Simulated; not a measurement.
The relaxed structure here is a generated cell of Te: the first start was made by placing the elements on the sites of a structure type, and the end was not matched to a known phase here, so it may be hypothetical. Known forms of Te include space group No. 152.

The end point of a relaxation of Te. Space group Pm-3m (No. 221), simple cubic type. All values below come from PBEsol (plane waves to 420 eV, PAW, scalar-relativistic).

Space group Pm-3m (No. 221); a = b = c = 3.1487 Å, α = β = γ = 90.00°

```
atom  site  symmetry       x       y       z
----  ----  --------  ------  ------  ------
Te      1a      m-3m  0.0000  0.0000  0.0000
```

| Property | Result |
|---|---|
| Volume per atom | 31.22 Å³ |
| Band gap | no gap (metallic) |
| Density of states at the Fermi level | about 0.58 states/eV/atom (0.05 eV Fermi–Dirac broadening, 15×15×15 k-mesh) |
| Shortest distances | Te–Te 3.15 Å |
| k-mesh | 15×15×15 |

Band energies at high-symmetry points (eV from the Fermi level; labels of this space group; no spin-orbit coupling), from −5 eV up to 2.4 eV:

```
point           energies
-----  -----------------
Γ         1.24 1.24 1.24
X                      –
M       -4.65 -4.65 1.85
R      -3.12 -3.12 -3.12
```

No spin polarisation in the result.

The run could not lose the symmetry of its start, so the end can be a saddle point.
